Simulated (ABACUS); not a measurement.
# Worked estimates from a calculation on GaCuSe₂ (I-42d, 8 atoms in the cell; from Materials Project mp-4840)

```yaml
crystal:
  lattice:
    - [-2.80137, 2.80137, 5.55517]
    - [2.80137, -2.80137, 5.55517]
    - [2.80137, 2.80137, -5.55517]
  atoms:
    - { symbol: Ga, position: [0.25000, 0.75000, 0.50000] }
    - { symbol: Ga, position: [0.50000, 0.50000, 0.00000] }
    - { symbol: Cu, position: [0.75000, 0.25000, 0.50000] }
    - { symbol: Cu, position: [0.00000, 0.00000, 0.00000] }
    - { symbol: Se, position: [0.12122, 0.12500, 0.49622] }
    - { symbol: Se, position: [0.87500, 0.37122, 0.99622] }
    - { symbol: Se, position: [0.62878, 0.62500, 0.50378] }
    - { symbol: Se, position: [0.37500, 0.87878, 0.00378] }
```

All values come from this method and carry its errors: ABACUS with PBE, numerical atomic orbitals DZP (confined pseudo-atomic orbitals with Gaussian additions; energy shift 0.01 Ry), PseudoDojo 0.5 standard norm-conserving PBE (tails mended) pseudopotentials.

Main settings: basis = DZP numerical atomic orbitals, energy shift 0.01 Ry; KPT = Gamma 4 4 4 0 0 0; basis_type = lcao; ecutwfc = 100 Ry; smearing_method = gaussian; smearing_sigma = 0.00734986 Ry; potentials = PseudoDojo 0.5 standard norm-conserving PBE (tails mended); symmetry = 1.

The atom-centred basis is finite, which shifts total energies, pressures, gaps and forces against plane waves. The structure comes from a collection of computed structures, made at another level of theory; the collection holds predicted forms beside known ones.

The cell was also run at V = 172.637 Å³ (F = -27678.98086 eV, P = 4.47 GPa) and V = 176.124 Å³ (F = -27679.06058 eV, P = 2.87 GPa), scaled uniformly; the base has V = 174.381 Å³, P = 3.65 GPa and F₀ = -27679.02494 eV.

Check the pressure against the energies, and estimate the bulk modulus and the volume of zero pressure.

P = −dF/dV ≈ −(-0.07972 eV)/(3.487 Å³) = 0.02286 eV/Å³; times 160.218 GPa per eV/Å³ this is 3.66 GPa, against 3.65 GPa from the stress tensor. B = −V dP/dV ≈ −174.381 × (-1.60 GPa)/(3.487 Å³) = 80 GPa at this volume. The curvature of the energies, B = V (F₊ + F₋ − 2F₀)/(ΔV/2)², gives 78 GPa. To first order the pressure vanishes at V0 ≈ V(1 + P/B) = 182.34 Å³, so all lengths change by about 1.50 %. Shape and fractional positions were held, which usually makes B too large where they are free.

A band-structure run on this density gave a gap of 0.33 eV along the path. From the bottom of the conduction band at Γ toward X, the level moves away from the edge by 0.1330 eV at Δk = 0.0496 Å⁻¹ and by 0.3663 eV at Δk = 0.0991 Å⁻¹. From the top of the valence band at Γ toward X, the level moves away from the edge by 0.0145 eV at Δk = 0.0496 Å⁻¹ and by 0.0577 eV at Δk = 0.0991 Å⁻¹.

Estimate the effective masses, and the wavelength of a photon at the gap.

For a parabola ΔE = ħ²Δk²/(2m*), with ħ²/(2mₑ) = 3.810 eV Å², so m*/mₑ = 3.810 Δk²/ΔE. At the bottom of the conduction band: 3.810 × 0.0496²/0.1330 = 0.07 from the nearer point and 0.10 from the farther. At the top of the valence band: 3.810 × 0.0496²/0.0145 = 0.65 from the nearer point and 0.65 from the farther. Where the two differ the band is not parabolic over this range, and the mass at the edge lies beyond the nearer value. These are masses along one direction, for the outermost band, at this level of theory and without spin-orbit coupling. The gap corresponds to λ = 1239.8 nm eV/0.33 eV = 3757 nm; semi-local functionals usually give gaps below the measured ones.

The atomic orbitals were generated for these runs; they are not ABACUS's published sets and were checked against plane waves on a few crystals only.

“Tails mended”: in these copies of the files the far tail of each local potential was reset to the Coulomb form.
